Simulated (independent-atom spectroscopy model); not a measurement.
Model calculation of the refractive index n = 1 − δ + i β from Henke atomic scattering factors, independent atoms; the tables cover 30 eV to 30 keV.

The intended calculation: Li₃CoB₂O₆, density 2.686 g/cm³, photon energy 1253.6 eV.

Question: This was typed. What does the program do?

```yaml
formula: Li6Co2BO3
density: 2.686   # g/cm3
photon_energy: 1253.6   # eV
```

Answer: It runs and returns δ = 3.205e-04, β = 7.758e-05. The atom counts were typed in reverse order, Li₆Co₂BO₃ for Li₃CoB₂O₆. The sound input gives δ = 3.404e-04 and β = 6.353e-05.
